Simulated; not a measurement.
WN:
```cif
data_N2W2
_chemical_formula_sum 'W2 N2'
_space_group_name_H-M_alt 'P 1'
_space_group_IT_number 1
_cell_length_a 2.82271
_cell_length_b 2.82271
_cell_length_c 5.75309
_cell_angle_alpha 90.000
_cell_angle_beta 90.000
_cell_angle_gamma 120.000
loop_
_space_group_symop_operation_xyz
  'x, y, z'
loop_
_atom_site_label
_atom_site_type_symbol
_atom_site_fract_x
_atom_site_fract_y
_atom_site_fract_z
_atom_site_occupancy
W1 W 0.00000 0.00000 0.00000 1
W2 W 0.00000 0.00000 0.50000 1
N1 N 0.33333 0.66667 0.25000 1
N2 N 0.66667 0.33333 0.75000 1
```

This is the PBEsol-relaxed structure.

All from PBEsol in a plane-wave PAW code, unless another level is named. Predict the electronic character.

metallic (no gap).

Predict the density of states at the Fermi level.

0.39 states/eV per atom (mean over ±0.08 eV).

Predict the formation energy from the elements (no fitted shifts).

-37 kJ/mol of atoms.

Space group P6_3/mmc (NiAs type). The start of the workflow was typed in or built on a structure type; neither database checked (COD, Materials Project) lists it. COD files the formula under space group No. 187, 225, so this cell is another polymorph or a model. Whether it is the stable phase at ambient conditions was not checked. The cell was relaxed with PBEsol under the symmetry of its start; its stability against distortions is not shown here. The workflow began spin-polarised and lost its moments. The references are the lowest solids computed at this level, not always the standard phases (solids in place of the gases). Spin–orbit coupling is left out wherever it is not named.

Potentials: the later of the program's two PAW sets.
